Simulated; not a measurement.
A starting guess for TiSi₂ in the metastable C49 structure (the stable phase is C54):

```xyz
6
Lattice="1.7760 -7.0086 0.0000 1.7760 7.0086 0.0000 0.0000 0.0000 3.4948" Properties=species:S:1:pos:R:3 pbc="T T T"
Si     1.7760    -6.1536     2.6211
Si     1.7760     6.1536     0.8737
Si     1.7760     3.5043     2.6211
Si     1.7760    -3.5043     0.8737
Ti     1.7760    -1.4578     2.6211
Ti     1.7760     1.4578     0.8737
```

### Question
What pressure and largest force component does plane-wave PAW PBE find here?

### Answer
-0.2 GPa and 0.44 eV/Å.

### Question
Cell and atoms are relaxed under the start's symmetry. What changes?

### Answer
The volume shrinks by 1.1 % and the energy changes by -17 meV/atom; space group Cmcm. Structure at the end of this first relaxation, on a coarse k-mesh:
```xyz
6
Lattice="1.7740 -6.7688 0.0000 1.7740 6.7688 0.0000 0.0000 0.0000 3.5812" Properties=species:S:1:pos:R:3 pbc="T T T"
Si     1.7740    -5.9661     2.6859
Si     1.7740     5.9661     0.8953
Si     1.7740     3.3784     2.6859
Si     1.7740    -3.3784     0.8953
Ti     1.7740    -1.3948     2.6859
Ti     1.7740     1.3948     0.8953
```

Symmetry was held in the PBE relaxation. No spin polarisation was allowed.

Potentials: the later of the program's two PAW sets.
